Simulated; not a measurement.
The relaxed structure here is a generated cell of In: the first start was made by placing the elements on the sites of a structure type, and the end was not matched to a known phase here, so it may be hypothetical. Known forms of In include space group No. 139.

The end point of a relaxation of In. The numbers are results of PBE (plane waves to 420 eV, PAW, scalar-relativistic), not measurements.

```cif
data_In8
_chemical_formula_sum 'In8'
_space_group_name_H-M_alt 'P 1'
_space_group_IT_number 1
_cell_length_a 6.08794
_cell_length_b 6.08794
_cell_length_c 6.08794
_cell_angle_alpha 90.000
_cell_angle_beta 90.000
_cell_angle_gamma 90.000
loop_
_space_group_symop_operation_xyz
  'x, y, z'
loop_
_atom_site_label
_atom_site_type_symbol
_atom_site_fract_x
_atom_site_fract_y
_atom_site_fract_z
_atom_site_occupancy
In1 In 0.25000 0.00000 0.50000 1
In2 In 0.75000 0.00000 0.50000 1
In3 In 0.00000 0.50000 0.25000 1
In4 In 0.00000 0.50000 0.75000 1
In5 In 0.50000 0.25000 0.00000 1
In6 In 0.50000 0.75000 0.00000 1
In7 In 0.00000 0.00000 0.00000 1
In8 In 0.50000 0.50000 0.50000 1
```

### Question
Determine the symmetry and give the standard cell with its independent sites.

### Answer
Space group Pm-3n (No. 223); a = b = c = 6.0879 Å, α = β = γ = 90.00°

| atom | site | symmetry | x | y | z |
|---|---|---|---|---|---|
| In | 6c | -4m.2 | 0.0000 | 0.5000 | 0.2500 |
| In | 2a | m-3. | 0.0000 | 0.0000 | 0.0000 |

### Question
Give the shortest distances between elements (the closest pairs, up to four, under 3.6 Å).

### Answer
In–In 3.04 Å.

| Quantity | Result |
|---|---|
| Volume per atom | 28.20 Å³ |
| Density | 6.76 g/cm³ |
| Band gap | no gap (metallic) |
| Density of states at the Fermi level | about 0.55 states/eV/atom (0.05 eV Fermi–Dirac broadening, 8×8×8 k-mesh) |

No spin polarisation in the result.

The run could not lose the symmetry of its start: the end is stationary, and may be a saddle point rather than a minimum.

All atoms sit on sites fixed by symmetry, so only the cell could relax.
